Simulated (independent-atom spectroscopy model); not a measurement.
# X-ray fluorescence of Ca₂HN

Material: Ca₂HN, density 2.433 g/cm³ (from a cell in the Crystallography Open Database). Simulated primary fluorescence of a thick homogeneous sample (Sherman equation, xraylib cascade cross sections); no secondary enhancement or detector response. Only a fixed set of main lines is modelled (Kα, Kβ; from Sc Lℓ, Lη, Lα, Lβ1-4,6,15, Lγ1-3; from Gd Mα and Mβ, which are rough), and Siegbahn partners within 80 eV are merged at their weighted mean. Lines under 1 keV or 0.3 % are left out.

Conditions: 59.54 keV photons, incidence 30°, take-off 60° from the surface.

| energy (keV) | assignment | relative intensity | depth (μm) |
| --- | --- | --- | --- |
| 3.690 | Ca Kα1,2 | 100.0 | 25 |
| 4.013 | Ca Kβ1,3 | 15.8 | 32 |

The depth is the 1/e sampling depth of each line in this geometry.

No peak is listed for H, N: its lines are not excited, lie outside the range or fall under the cut.
